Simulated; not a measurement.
Is this Ta4Rh stable against decomposition?

All numbers below come from DFT PBE, scalar-relativistic, plane waves, PAW. All cells share a 420 eV cutoff and Γ-centred k meshes spaced at most about 0.3 Å⁻¹ (about 0.25 or finer for metals, 2π included). No spin polarisation.

The zero of energy is the elements' standard structures at the same level; no fitted shifts are applied.

Temperature and zero-point effects are left out. Spin–orbit coupling, which can matter for Ta, is left out.

The competitors are the elements and 2 reference phases of this chemical system (from databases or known types: TaRh2, TaRh3), relaxed at the same level; other known phases may be missing.

The candidate was reached from: Co4H type (P-3m1).

```
CELL_PARAMETERS angstrom
2.92511 0.00000 0.00000
-1.46255 2.53322 0.00000
0.00000 0.00000 11.94270
ATOMIC_POSITIONS crystal
Ta 0.33333 0.66667 0.81610
Ta 0.33333 0.66667 0.39395
Ta 0.66667 0.33333 0.18390
Ta 0.66667 0.33333 0.60605
Rh 0.00000 0.00000 0.00000
```

Task: Into what would it decompose?

Result: Its formation energy is 0.036 eV/atom. The lowest competing mixture at this composition is this:

```json
{"phase": "Ta", "space group": "-", "source": "element", "share of atoms": "0.7000", "ΔE_f (eV/atom)": "-0.0011"}
{"phase": "TaRh2", "space group": "Pnma (No. 62)", "source": "Materials Project", "share of atoms": "0.3000", "ΔE_f (eV/atom)": "-0.578"}
```

The lowest database cell of Ta (-0.0011) lies slightly below the reference, hence the non-zero entry.

The mixture lies at -0.174 eV/atom, and the candidate lies 0.21 eV/atom above it. The candidate matches no cell in the subsets of the Crystallography Open Database and the Materials Project at hand. A phase this far over the hull is unlikely to be made.
